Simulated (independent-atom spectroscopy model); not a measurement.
Calculated for a thin film: kinematic factor at the mean atomic weight, Rutherford cross section in the laboratory frame with L'Ecuyer screening, area = atoms × cross section. Energy loss, isotope splitting and nuclear resonances are left out, resolution is ideal, and atoms about as light as the ion give no peak. Conditions: 1 MeV ⁴He ions, scattering angle 170°.

Task: Which composition gives this spectrum?

| energy (keV) | relative intensity |
| --- | --- |
| 566 | 10.0 |
| 752 | 35.5 |
| 900 | 100.0 |

In this model the signal per atom, relative to the largest, is 0.0501 for the peak at 566, 0.177 for the peak at 752, 1.00 for the peak at 900.

A. SmFeSi
B. Sm₂Fe₁₅Si₂
C. SmFe₂Si₂
D. SmFeSi₂

Result: C. Assignments: 566 Si, 752 Fe, 900 Sm. Intensity over signal per atom gives Si 10.0/0.0501 ≈ 200, Fe 35.5/0.177 ≈ 200, Sm 100.0/1.00 ≈ 100, in the ratio 2 : 2 : 1.
